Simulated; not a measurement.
Input:

Input:
```yaml
crystal:
  lattice:
    - [4.52325, 0.0, 0.0]
    - [0.0, 2.99398, 0.0]
    - [0.0, 0.0, 4.61723]
  atoms:
    - { symbol: W, position: [0.25, 0.0, 0.812] }
    - { symbol: W, position: [0.75, 0.0, 0.188] }
    - { symbol: Ag, position: [0.25, 0.5, 0.313] }
    - { symbol: Ag, position: [0.75, 0.5, 0.687] }
kpoints:
  mp_grid: { grid: [7, 11, 7] }
hamiltonian:
  xc: r2scan
  pseudopotentials: { kind: paw }
scf:
  occupations: { method: gaussian, width: 0.1 }
relax:
  f_tol: 0.02
  max_steps: 150
  cell: {}
output: { eigenvalues: true }
```

Output (shortened):

```
Pseudopotential: W, paw, valence charge 14
Pseudopotential: Ag, paw, valence charge 19
Functional definition: r2SCAN
Crystal: 4 atoms, lattice volume = 62.529 Å³
Basis set: ecut = 500 eV, 1595 PW (Γ), exchange–correlation on 144×96×144 points (64 copies of the dense FFT grid, shifted against one another)
Bands: 40, of which v1, the nominal top of the filled ones, is band 33 counted from 1 (32 counted from 0)
Symmetry: 8 space group operations
Space group: Pmma (ITA 51), of the structure as read, at distance tolerance 4.0e-5 Å
k-points: 96 of 539
SCF 1 converged in 7 iterations: F = -35998.402206 eV  dr2 = 5.43e-8
relax step   1: F+E_penalty+E_count = -35998.40220577 eV  Δ(F+E_penalty+E_count) = +0.000e0 eV  max|allowed force component| = 1.666e0 eV/Å  Δτ_max = 0.0000 Å  P = +8.209 GPa  Ω = 62.529 Å³  (7 SCF iters, dr2 threshold 1.00e-7 eV, accepted)
Crystal: 4 atoms, lattice volume = 65.863 Å³
Basis set: ecut = 500 eV, 1691 PW (Γ), exchange–correlation on 144×96×144 points (64 copies of the dense FFT grid, shifted against one another)
SCF 2 converged in 8 iterations: F = -35999.133507 eV  dr2 = 4.02e-8
relax step   2: F+E_penalty+E_count = -35999.13350681 eV  Δ(F+E_penalty+E_count) = -7.313e-1 eV  max|allowed force component| = 6.926e-1 eV/Å  Δτ_max = 0.1789 Å  P = -2.236 GPa  Ω = 65.863 Å³  energy of the carried Pulay correction = -2.089e-3 eV  (8 SCF …
Crystal: 4 atoms, lattice volume = 64.160 Å³
Basis set: ecut = 500 eV, 1625 PW (Γ), exchange–correlation on 144×96×144 points (64 copies of the dense FFT grid, shifted against one another)
SCF 3 converged in 8 iterations: F = -35999.463845 eV  dr2 = 1.89e-7
relax step   3: F+E_penalty+E_count = -35999.46384477 eV  Δ(F+E_penalty+E_count) = -3.303e-1 eV  max|allowed force component| = 2.832e-1 eV/Å  Δτ_max = 0.0736 Å  P = +2.921 GPa  Ω = 64.160 Å³  energy of the carried Pulay correction = -1.035e-3 eV  (8 SCF …
Crystal: 4 atoms, lattice volume = 64.707 Å³
Basis set: ecut = 500 eV, 1651 PW (Γ), exchange–correlation on 144×96×144 points (64 copies of the dense FFT grid, shifted against one another)
SCF 4 converged in 8 iterations: F = -35999.548937 eV  dr2 = 1.41e-7
relax step   4: F+E_penalty+E_count = -35999.54893719 eV  Δ(F+E_penalty+E_count) = -8.509e-2 eV  max|allowed force component| = 3.395e-1 eV/Å  Δτ_max = 0.0472 Å  P = +1.323 GPa  Ω = 64.707 Å³  energy of the carried Pulay correction = -1.377e-3 eV  (8 SCF …
Crystal: 4 atoms, lattice volume = 65.583 Å³
Basis set: ecut = 500 eV, 1667 PW (Γ), exchange–correlation on 144×96×144 points (64 copies of the dense FFT grid, shifted against one another)
SCF 5 converged in 6 iterations: F = -35999.566968 eV  dr2 = 3.50e-7
relax step   5: F+E_penalty+E_count = -35999.56696769 eV  Δ(F+E_penalty+E_count) = -1.803e-2 eV  max|allowed force component| = 3.897e-2 eV/Å  Δτ_max = 0.0139 Å  P = -0.990 GPa  Ω = 65.583 Å³  energy of the carried Pulay correction = -1.917e-3 eV  (6 SCF …
Crystal: 4 atoms, lattice volume = 65.187 Å³
SCF 6 converged in 5 iterations: F = -35999.568396 eV  dr2 = 2.91e-7
relax step   6: F+E_penalty+E_count = -35999.56839634 eV  Δ(F+E_penalty+E_count) = -1.429e-3 eV  max|allowed force component| = 1.310e-2 eV/Å  Δτ_max = 0.0041 Å  P = +0.164 GPa  Ω = 65.187 Å³  energy of the carried Pulay correction = -1.674e-3 eV  (5 SCF …
Crystal: 4 atoms, lattice volume = 65.234 Å³
SCF 7 converged in 4 iterations: F = -35999.568439 eV  dr2 = 2.88e-8
relax step   7: F+E_penalty+E_count = -35999.56843936 eV  Δ(F+E_penalty+E_count) = -4.302e-5 eV  max|allowed force component| = 1.493e-3 eV/Å  Δτ_max = 0.0010 Å  P = -0.006 GPa  Ω = 65.234 Å³  energy of the carried Pulay correction = -1.703e-3 eV  (4 SCF …
Crystal: 4 atoms, lattice volume = 65.234 Å³
Basis set: ecut = 500 eV, 1667 PW (Γ), exchange–correlation on 144×80×160 points (64 copies of the dense FFT grid, shifted against one another)
SCF 8 converged in 7 iterations: F = -35999.572720 eV  dr2 = 5.83e-12
relax step   8: F+E_penalty+E_count = -35999.57272008 eV  Δ(F+E_penalty+E_count) = -4.281e-3 eV  max|allowed force component| = 1.577e-3 eV/Å  Δτ_max = 0.0000 Å  P = +0.023 GPa  Ω = 65.234 Å³  stress off target by 5.15e-2 GPa  SCF on the basis re-selected at …
Crystal: 4 atoms, lattice volume = 65.244 Å³
SCF 9 converged in 5 iterations: F = -35999.572717 eV  dr2 = 1.38e-9
relax step   9: F+E_penalty+E_count = -35999.57271662 eV  Δ(F+E_penalty+E_count) = +3.463e-6 eV  max|allowed force component| = 6.404e-4 eV/Å  Δτ_max = 0.0002 Å  P = -0.001 GPa  Ω = 65.244 Å³  energy of the carried Pulay correction = -6.748e-6 eV  (5 SCF …
Crystal: 4 atoms, lattice volume = 65.244 Å³
SCF 10 converged in 4 iterations: F = -35999.572720 eV  dr2 = 2.64e-11
relax step  10: F+E_penalty+E_count = -35999.57271974 eV  Δ(F+E_penalty+E_count) = -3.123e-6 eV  max|allowed force component| = 6.402e-4 eV/Å  Δτ_max = 0.0000 Å  P = -0.001 GPa  Ω = 65.244 Å³  stress off target by 4.58e-3 GPa  SCF on the basis re-selected at …
SCF converged after 4 iterations
Stability not checked: this state was not tested for a lower state beside it, because too few of the mixer's solves of this state at the end of the SCF gave a …
Free energy (F): -35999.572720 eV
Harris-Foulkes:  -35999.572720 eV  (|F-HF|=7.28e-12)
Internal energy: -35999.557630 eV  (E = F + TS)
E sigma→0 (E₀):  -35999.565175 eV
Entropy (-TS):   -0.015090 eV (-3.772 meV/atom)
Fermi energy:    20.074443 eV
--- Per-component energies (eV) ---
  E_band       = -675.577302
  E_kinetic    = 1953.307063
  E_local      = -5747.242141  (includes V_loc(G=0)·N_el)
  E_nonlocal   = 163.284992
  E_hartree    = 2524.670653
  E_xc         = -854.760851
  E_vxc        = -1046.288171  (∫ρ·V_xc dr)
  E_paw        = -25026.499647  (= ΣΔE_a)
  E_vpaw       = -1113.197708  (= ΣTr[D̂ρ^β])
  E_aug_tail   = 0.000007  (compensation charges beyond the density's cutoff)
  E_vtau       = 65.217575  (kinetic-family band-sum trace: ∫τ·v_τ [+ j·A + Jᵃ·Aᵃ] dr)
  E_ewald      = -9010.123188
  E_core_change = -2.194519  (= ΣΔE_core)
  E_smearing   = -0.015090  (= −TS)
  E_closure    = 0.000000  (closes the sum)
  Σ components = -35999.572720   (vs F -35999.572720, Δ=0.00e0)
--- Forces (eV/Å), atoms counted from 1 ---
  atom   1  W      0.00000000     0.00000000     0.00064019
  atom   2  W      0.00000000     0.00000000    -0.00064019
  atom   3  Ag     0.00000000     0.00000000     0.00013940
  atom   4  Ag     0.00000000     0.00000000    -0.00013940
  max |Σ_I F_I| component: 1.08e-19 eV/Å
--- Stress (GPa, compression-positive) ---
        0.001194       0.000000       0.000000
        0.000000      -0.004580       0.000000
        0.000000       0.000000      -0.000105
  P = ⅓ Tr σ = -0.0012 GPa (-0.012 kbar)
--- Band table (eV; the first three rows and the last of 96) ---
  k-point 0: bands = ["-75.1946", "-75.1792", "-55.7720", "-55.6856", "-37.8412", "-37.8041", "-37.7650", "-37.7105", "-37.6782", "-37.6627", "-19.7082", "-19.5081", "-19.2977", "-18.8975", "-18.8926", "-18.7946", "10.8478", "12.9421", "13.0252", "13.5773", …
  k-point 1: bands = ["-75.1945", "-75.1792", "-55.7720", "-55.6856", "-37.8412", "-37.8040", "-37.7648", "-37.7105", "-37.6782", "-37.6627", "-19.7082", "-19.5082", "-19.2990", "-18.8976", "-18.8926", "-18.7946", "11.0054", "13.0256", "13.0594", "13.5679", …
  k-point 2: bands = ["-75.1945", "-75.1792", "-55.7721", "-55.6856", "-37.8411", "-37.8038", "-37.7646", "-37.7106", "-37.6782", "-37.6627", "-19.7082", "-19.5086", "-19.3021", "-18.8977", "-18.8927", "-18.7946", "11.4571", "13.0977", "13.2413", "13.5344", …
  k-point 95: bands = ["-75.1752", "-75.1718", "-55.6706", "-55.6517", "-37.8404", "-37.8360", "-37.8138", "-37.8055", "-37.7244", "-37.7128", "-19.8130", "-19.7801", "-19.5443", "-19.4999", "-19.0134", "-18.9278", "12.8828", "13.0708", "13.5780", "13.8652", …
--- Relaxed structure (8 steps of the walk, 8 accepted, 2 SCFs on fresh bases) ---
  F+E_penalty+E_count = -35999.57271974 eV   max|allowed force component| = 6.402e-4 eV/Å   (the final SCF, on the basis selected at the relaxed cell)
  cell:  # Å, volume = 65.2444 Å³
    - [4.593429838735668, 0.0, -3.6155234931350304e-17]
    - [0.0, 2.726035908516185, 0.0]
    - [-3.6906435722562e-17, 0.0, 5.210439268680433]
  atoms:
    - { symbol: W, position: [0.25, 0.0, 0.8679520213099519] }
    - { symbol: W, position: [0.75, 0.0, 0.1320479786900481] }
    - { symbol: Ag, position: [0.25, 0.5, 0.36269992146967345] }
    - { symbol: Ag, position: [0.75, 0.5, 0.6373000785303267] }
```

Cost: roughly 4 core-minutes on shared cores.

The start of the workflow was typed in or built on a structure type; neither database checked (COD, Materials Project) lists it. Its standing as an ambient phase is unchecked. Symmetry was held in the r²SCAN relaxation; whether a distortion lowers the energy is not shown. No spin polarisation was allowed. Its formation energy is positive at this level, so the cell may be metastable or incomplete. Spin–orbit coupling is left out wherever it is not named.

Potentials: the later of the program's two PAW sets.

The program is a plane-wave DFT code.
